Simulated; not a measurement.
Input:

Starting cell, VN (rock salt):

```yaml
crystal:
  lattice:
    - [0.00000, 2.05846, 2.05846]
    - [2.05846, 0.00000, 2.05846]
    - [2.05846, 2.05846, 0.00000]
  atoms:
    - { symbol: N, position: [0.00000, 0.00000, 0.00000] }
    - { symbol: V, position: [0.50000, 0.50000, 0.50000] }
```

In each cell atom 2 (V, nearest neighbour N at 2.058 Å; its periodic images, 2.9 Å or more away, move with it) moves by s·(-1.000, 0.000, 0.000) (towards the nearest neighbour), the rest being held.

Method: PBE (plane waves to 420 eV, PAW, scalar-relativistic). k mesh 16×16×16 (Γ-centred), Fermi-Dirac smearing 0.05 eV. Energies are smeared free energies. Left out: 2 of 11 points, with atoms too close for the PAW data. With partly filled bands, energies and forces of such displacements shift with the k mesh and the smearing. The PAW data are the program's earlier set. VN is run without spin polarisation. VN was relaxed with its symmetry unable to fall. ΔE is measured from the undisplaced structure.

The scan covers s from -0.328 to 0.328 Å in 9 points.

Task: Is the energy the same for equal positive and negative displacements?

Result: Even: the same for both signs. With its periodic images moving along, the atom's site symmetry in this cell is m-3m.

Task: What force acts on the atom along the line at s = -0.328 Å?

Result: 3.69 eV/Å.

Task: What is the energy change at s = 0.328 Å?

Result: 444 meV/cell.

Task: What is the force constant k = d²E/ds² of this move at s = 0?

Result: 5.23 eV/Å².

Task: With two atoms in the cell this is the zone-centre optical mode. What wavenumber follows?

Result: 360 cm⁻¹.

(For displaced atoms, the force is minus the slope of the energy, and its curvature is a force constant, which sets phonon frequencies.)
